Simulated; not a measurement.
HgS in space group C2/c (No. 15; Hg on 4a, S on 4e) at seven volumes, PBE in a plane-wave PAW code, shape and atoms relaxed at each. One row is withheld.

```
V (Å³/atom)  P (GPa)  gap on the k-mesh (eV)
-----------  -------  ----------------------
26.505          0.87                    1.63
27.379          0.49                    1.67
28.252          0.20                    1.70
29.126          0.00                    1.74
30.000         -0.14                    1.77
30.874         -0.26                    1.80
31.747             ?                       ?
```

Question: Fit the shown pressures and predict the withheld one.

Answer: P = (3/2)B₀(x^(7/2) − x^(5/2))[1 + (3/4)(B′ − 4)(x − 1)] with x = (V₀/V)^(2/3). Least squares on the six rows gives V₀ = 29.119 Å³/atom, B₀ = 5.9 GPa, B′ = 10.11. At V = 31.747, x = 0.9440 and P = -0.32 GPa. The run itself gave -0.34 GPa.

Question: Do the same for the gap.

Answer: A parabola in y = ln(V/V₀) gives E_g = 1.74 + (1.1)y + (0)y² eV; at y = 0.0864 that is 1.83 eV. The run gave 1.82 eV.

The cell is a constructed one: a structure type filled with these elements; neither database checked (COD, Materials Project) lists it. COD files the formula under space group No. 152, 154, 166, 216, so this cell is another polymorph or a model. Its standing as an ambient phase is unchecked. The PBE relaxation kept the symmetry of its start; whether a distortion lowers the energy is not shown. Spin–orbit coupling is left out wherever it is not named.

Potentials: the later of the program's two PAW sets.
